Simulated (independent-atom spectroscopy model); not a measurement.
# Ion backscattering of WO₃

Material: WO₃, density 7.16 g/cm³ (nominal value). Simulated ion backscattering from a thin film (Rutherford cross sections with L'Ecuyer screening, mean atomic weights, no energy loss or resonances); ideal resolution, and atoms about as light as the ion give no peak.

Conditions: 2 MeV ⁴He ions, scattering angle 150°.

```csv
energy (keV),assignment,relative intensity,kinematic factor,cross section (b/sr)
770,O,3.2,0.3848,0.0850
1844,W,100.0,0.9219,8.02
```

Task: How do the shares of the listed intensity compare with the atomic fractions?

Result: W: 96.9 % of the intensity, 25.0 % of the atoms; O: 3.1 % of the intensity, 75.0 % of the atoms. The Rutherford cross section grows roughly as Z².
